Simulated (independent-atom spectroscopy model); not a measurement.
## X-ray reflectivity of ZnO / Si

Simulated: specular X-ray reflectivity by Parratt recursion with Névot-Croce roughness and Henke factors; no beam divergence or background; θ is the grazing angle of incidence, not 2θ. Photon energy 8047.8 eV; layers from the top.

```
layer  density (g/cm³)  thickness (nm)  roughness of its top (nm)
  ZnO             4.82            2.95                       0.54
   Si             2.33       substrate                        0.1
```

(θ (°), log₁₀ R): (0.100, -0.01), (0.150, -0.01), (0.200, -0.03), (0.250, -0.63), (0.300, -1.02), (0.350, -1.28), (0.400, -1.48), (0.450, -1.65), (0.500, -1.80), (0.550, -1.95), (0.600, -2.08), (0.650, -2.21), (0.700, -2.34), (0.750, -2.47), (0.800, -2.60), (0.850, -2.73), (0.900, -2.87), (0.950, -3.01), (1.000, -3.16), (1.050, -3.31), (1.100, -3.47), (1.150, -3.65), (1.200, -3.84), (1.250, -4.05), (1.300, -4.29), (1.350, -4.57), (1.400, -4.91), (1.450, -5.37), (1.500, -6.05), (1.550, -6.32), (1.600, -5.74), (1.650, -5.40), (1.700, -5.19), (1.750, -5.05), (1.800, -4.97), (1.850, -4.91), (1.900, -4.88), (1.950, -4.87), (2.000, -4.87), (2.050, -4.89), (2.100, -4.91), (2.150, -4.95), (2.200, -5.00), (2.250, -5.05), (2.300, -5.11), (2.350, -5.18), (2.400, -5.25), (2.450, -5.34), (2.500, -5.42), (2.550, -5.51)

The reflectivity stays below one half from 0.25° on. Away from its ends the grid shows 1 minimum deeper than 0.02 in log₁₀ R, and log₁₀ R is -5.5 at 2.55°.
